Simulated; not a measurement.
**HfTeSe4 in 6 trial structures**

HfTeSe4 was placed in 6 structures, taken from a database of computed structures, borrowed from other compounds or built from prototypes, and relaxed with PBEsol and then r2SCAN+rVV10, symmetry kept. Energies are static, from a final single point; gaps are the least over its mesh and special points. Computed values for non-magnetic cells; some structures come from databases, others from prototypes and may be hypothetical.

| start | ends in | volume (Å³/atom) | energy, r2SCAN+rVV10 (meV/atom) | gap, r2SCAN+rVV10 (eV) | shaken (PBEsol) |
| --- | --- | --- | --- | --- | --- |
| CaPbI4 type (No. 12) | C2/m | 26.69 | 0 | 0.77 | returns (6 atoms) |
| InPS4 type (No. 82) | I-4 | 31.21 | 367 | 0.25 | falls 272 meV |
| NaHoF4 type (No. 123) | P4/mmm | 24.50 | 330 | metal | falls 190 meV |
| database cell P2/m (6 atoms) | P2/m | 26.75 | 1 | 0.95 | returns (6 atoms) |
| NdInCu4 type (No. 216) | F-43m | 21.35 | 1228 | metal | falls 836 meV |
| AlSbO4 type (No. 65) | Cmmm | 27.52 | 207 | metal | falls 56 meV |

Energies count from the lowest cell; the last column tells what a randomly displaced small cell does when relaxed without symmetry, which tests only the distortions that fit it.

The two lowest cells, from CaPbI4 type (No. 12) and database cell P2/m (6 atoms), differ by 1 meV an atom, too little for a functional to decide. Other structures, not tried here, could lie lower.

The cells shaken are PBEsol's, whose volumes can differ from those tabled by ten per cent. The falls are PBEsol's, in meV an atom on the shaken cell's own mesh; a cell that falls isn't a minimum, and its place in the table may change once it distorts.

The cells in order of energy (the first three):
- CaPbI4 type (No. 12): C2/m, 26.69 Å³ an atom. Hf has 6 Se at 2.69 Å; Te has 6 Se at 2.78–2.79 Å; Se has 1 Hf at 2.69 Å and 2 Te at 2.79 Å; Se has 2 Hf at 2.69 Å and 1 Te at 2.78 Å.
- database cell P2/m (6 atoms): P2/m, 26.75 Å³ an atom. Hf is surrounded by 6 Se at 2.68–2.69 Å; Te is surrounded by 6 Se at 2.78–2.79 Å; Se is surrounded by 2 Hf at 2.69 Å and 1 Te at 2.78 Å; Se is surrounded by 1 Hf at 2.68 Å and 2 Te at 2.79 Å.
- AlSbO4 type (No. 65): Cmmm, 27.52 Å³ an atom. Hf is surrounded by 6 Se at 2.64–2.67 Å; Te is surrounded by 6 Se at 2.75–2.82 Å; Se is surrounded by 2 Hf at 2.64 Å and 1 Te at 2.82 Å; Se is surrounded by 1 Hf at 2.67 Å and 2 Te at 2.75 Å.

The lowest symmetric cell:
```
CELL_PARAMETERS angstrom
6.99725 -1.91834 -0.02042
6.99725 1.91834 -0.02042
-3.23442 0.00000 5.97385
ATOMIC_POSITIONS crystal
Hf 0.50000 0.50000 0.50000
Te 0.00000 0.00000 0.00000
Se 0.63039 0.63039 0.31067
Se 0.12513 0.12513 0.78321
Se 0.36961 0.36961 0.68933
Se 0.87487 0.87487 0.21679
```

Spin-orbit coupling is left out, which matters wherever the heavy atoms make up the band edges.

Wall-clock times with 6 atoms in the input: r2SCAN+rVV10 single point (6 runs), 28 s to 2.1 min each; r2SCAN+rVV10 relaxation (6 runs), 97 s to 4.6 min each; PBEsol relaxation (12 runs), 36 s to 11 min each. They ran on 2 threads of various Arm Neoverse and Intel Xeon processors. Launch command: `dft run input.yaml --threads 2 --pin off --max-ram 2211MiB --backend cpu --events-out ev --progress --plain --runs-dir out`. Each time covers all that its run computed. The hosts were shared, and the program was a development build.
